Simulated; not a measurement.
## RaTe in the NiAs-type structure

The computed numbers are results of PBE, scalar-relativistic (no spin polarisation) in a plane-wave PAW code at 600 eV, Γ-centred 6×6×4 mesh, 0.05 eV Gaussian smearing; PAW files: the program's generated set soft_2.

```xyz
4
Lattice="5.0337 0.0000 0.0000 -2.5169 4.3593 0.0000 0.0000 0.0000 8.8215" Properties=species:S:1:pos:R:3 pbc="T T T"
Ra    0.0000    0.0000    0.0000
Ra    0.0000    0.0000    4.4108
Te    0.0000    2.9062    2.2054
Te    2.5169    1.4531    6.6161
```

This is a trial structure: the heavier alkaline earths' oxides and chalcogenides take the rock-salt structure.

Cell and atoms are those of this level's equilibrium.

The cell has space group P6_3/mmc (read at 0.01 Å). In it the stress is -0.02, -0.02, 0.05, 0.00, 0.00, 0.00 GPa and the largest force component 0.000 eV/Å. Each change below starts from this cell, without further relaxation. Stress is in GPa, positive in compression, in the order xx, yy, zz, yz, xz, xy; energies are counted from the cell above.

Question: What happens when atom 1 (Ra) is moved by 0.20 Å along x?

Answer: The energy changes by 28.0 meV per cell, and the force on it along the shift is -0.286 eV/Å (−F/u = 1.43 eV/Å²). Stress: 0.11, 0.02, 0.17, -0.13, 0.00, 0.00. The gap on the mesh goes from 1.99 eV to 2.03 eV.
| atom | Fx (eV/Å) | Fy | Fz |
| --- | --- | --- | --- |
| Ra1 | -0.286 | 0.000 | 0.000 |
| Ra2 | -0.027 | 0.000 | 0.000 |
| Te3 | 0.157 | -0.035 | 0.042 |
| Te4 | 0.157 | 0.035 | -0.042 |
In a harmonic crystal the energy would rise by −½F·u = ½ × 1.43 × 0.20² eV = 28.6 meV, which matches.

Question: What happens when atom 4 (Te) is moved by 0.05 Å along z?

Answer: The energy changes by 3.7 meV per cell, and the force on it along the shift is -0.150 eV/Å (−F/u = 2.99 eV/Å²). Stress: -0.01, -0.01, 0.05, 0.00, 0.00, 0.00.
| atom | Fx (eV/Å) | Fy | Fz |
| --- | --- | --- | --- |
| Ra1 | 0.000 | 0.000 | 0.046 |
| Ra2 | 0.000 | 0.000 | 0.041 |
| Te3 | 0.000 | 0.000 | 0.062 |
| Te4 | 0.000 | 0.000 | -0.150 |
In a harmonic crystal the energy would rise by −½F·u = ½ × 2.99 × 0.05² eV = 3.7 meV, which matches.

Question: What stress follows from an engineering strain of -2 % in xy, atoms carried along?

Answer: -0.02, -0.02, 0.06, 0.00, 0.00, 0.29 GPa; the energy changes by 3.5 meV per cell. The gap on the mesh goes from 1.99 eV to 1.95 eV.
| atom | Fx (eV/Å) | Fy | Fz |
| --- | --- | --- | --- |
| Ra1 | 0.000 | 0.000 | 0.000 |
| Ra2 | 0.000 | 0.000 | 0.000 |
| Te3 | -0.049 | -0.002 | 0.000 |
| Te4 | 0.049 | 0.002 | 0.000 |
The change of the stress over the strain gives a clamped-atom stiffness of about 14.4 GPa for this component.
In a harmonic crystal the energy would rise by V(½Cε² − σ₀ε), with σ₀ the stress of the unstrained cell, = 3.5 meV, which matches.

Question: A single strain component, atoms carried along, gave the stress -1.23, -0.44, -0.35, 0.00, 0.00, 0.00. Which component, and about how large?

Answer: An engineering strain of 3 % in xx; the energy changes by 23.3 meV per cell.

Kohn–Sham gaps of semilocal functionals lie under measured ones, often by a third or more. For elements this heavy, spin–orbit coupling would shift levels and gaps; it isn't included here.

Cost: 5 timed runs behind this (PBE single point; inputs of 4 atoms) took 32 s to 3 min of wall time each (median 54 s), on 2 threads (processor not recorded). The program was a development build.
